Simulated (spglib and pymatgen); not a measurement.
# Ga₂Pt: one structure

```cif
data_Ga8Pt4
_chemical_formula_sum 'Ga8 Pt4'
_space_group_name_H-M_alt 'Fm-3m'
_space_group_IT_number 225
_space_group_name_Hall '-F 4 2 3'
_cell_length_a 5.93584
_cell_length_b 5.93584
_cell_length_c 5.93584
_cell_angle_alpha 90.000
_cell_angle_beta 90.000
_cell_angle_gamma 90.000
loop_
_atom_site_label
_atom_site_type_symbol
_atom_site_symmetry_multiplicity
_atom_site_Wyckoff_symbol
_atom_site_fract_x
_atom_site_fract_y
_atom_site_fract_z
_atom_site_occupancy
Ga1 Ga 8 c 0.25000 0.25000 0.25000 1
Pt1 Pt 4 a 0.00000 0.00000 0.00000 1
```

Task: Compute the powder pattern for Cu Kα radiation (λ = 1.54184 Å).

Result: Simulated powder pattern, Cu Kα, λ = 1.54184 Å (kinematic, ideal powder, no thermal factors, no anomalous dispersion; the 30 strongest lines at most, above 1 %, up to 2θ = 90°):

```tsv
2θ (°)	I/Imax (%)	hkl
26.00	82	(111)
30.11	2.5	(200)
43.10	100	(220)
51.03	40	(311)
62.60	16	(400)
68.96	17	(331)
71.02	1.3	(420)
79.03	34	(422)
84.89	13	(511)+(333)
```

Coordinates from mp-22095 of the Materials Project (computed, not measured). Analysis: spglib and pymatgen, 0.01 Å.
